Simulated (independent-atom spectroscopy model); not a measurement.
# X-ray reflectivity of WO₃ / Ru / GaAs

Calculated: specular X-ray reflectivity by Parratt recursion with Névot-Croce roughness and Henke factors; no beam divergence or background; θ is the grazing angle of incidence, not 2θ. Photon energy 10000 eV; layers from the top.

| layer | density (g/cm³) | thickness (nm) | roughness of its top (nm) |
| --- | --- | --- | --- |
| WO₃ | 6.68 | 1.97 | 0.66 |
| Ru | 11.41 | 4.05 | 0.66 |
| GaAs | 5.32 | substrate | 0.89 |

(θ (°), log₁₀ R): (0.100, -0.01), (0.150, -0.02), (0.200, -0.04), (0.250, -0.11), (0.300, -0.31), (0.350, -0.50), (0.400, -0.73), (0.450, -1.00), (0.500, -1.31), (0.550, -1.66), (0.600, -2.06), (0.650, -2.53), (0.700, -3.11), (0.750, -3.86), (0.800, -4.36), (0.850, -4.18), (0.900, -4.12), (0.950, -4.24), (1.000, -4.53), (1.050, -5.07), (1.100, -6.62), (1.150, -5.60), (1.200, -5.01), (1.250, -4.77), (1.300, -4.67), (1.350, -4.65), (1.400, -4.70), (1.450, -4.79), (1.500, -4.91), (1.550, -5.07), (1.600, -5.24), (1.650, -5.42), (1.700, -5.60), (1.750, -5.77), (1.800, -5.91), (1.850, -6.05), (1.900, -6.19), (1.950, -6.33), (2.000, -6.49), (2.050, -6.66), (2.100, -6.85), (2.150, -7.06), (2.200, -7.29), (2.250, -7.54), (2.300, -7.80), (2.350, -8.09), (2.400, -8.39), (2.450, -8.72)

The reflectivity stays below one half from 0.3° on. Away from its ends the grid shows 2 minima deeper than 0.02 in log₁₀ R, and log₁₀ R is -8.7 at 2.45°.
